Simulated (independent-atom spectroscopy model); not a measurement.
# Ion backscattering of RbZrCdF₇

Material: RbZrCdF₇, density 4.116 g/cm³ (from a DFT-relaxed cell). Calculated for a thin film: kinematic factor at the mean atomic weight, Rutherford cross section in the laboratory frame with L'Ecuyer screening, area = atoms × cross section. Energy loss, isotope splitting and nuclear resonances are left out, resolution is ideal, and atoms about as light as the ion give no peak.

Conditions: 2 MeV ⁴He ions, scattering angle 160°.

| energy (keV) | assignment | relative intensity | kinematic factor | cross section (b/sr) |
| --- | --- | --- | --- | --- |
| 872 | F | 22.8 | 0.4360 | 0.102 |
| 1668 | Rb | 59.5 | 0.8338 | 1.87 |
| 1687 | Zr | 69.5 | 0.8434 | 2.18 |
| 1742 | Cd | 100.0 | 0.8709 | 3.14 |
